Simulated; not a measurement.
Si2Ni (fluorite or antifluorite type), relaxed and computed with several functionals (plane waves, PAW).

```csv
functional,a (Å),ΔH_f (eV/atom),B₀ by P(V) fit (GPa)
PBEsol,5.388,-0.45,159
LDA,5.348,-0.47,166
PBE,5.445,-0.35,143
r²SCAN,5.387,-0.35,162
```

All cells were relaxed under the symmetry of their starts (and spin orders); stability against distortions was not tested throughout. Rows with no word on spin ran without spin polarisation.

Potentials: the earlier of the program's two PAW sets. The files were generated under PBE; for other functionals the program regenerates the frozen cores, and for LDA and PBEsol the local potential too.

The program is a plane-wave DFT code.

Formation energies count from the lowest solids of the elements computed at the same level, not from gases.
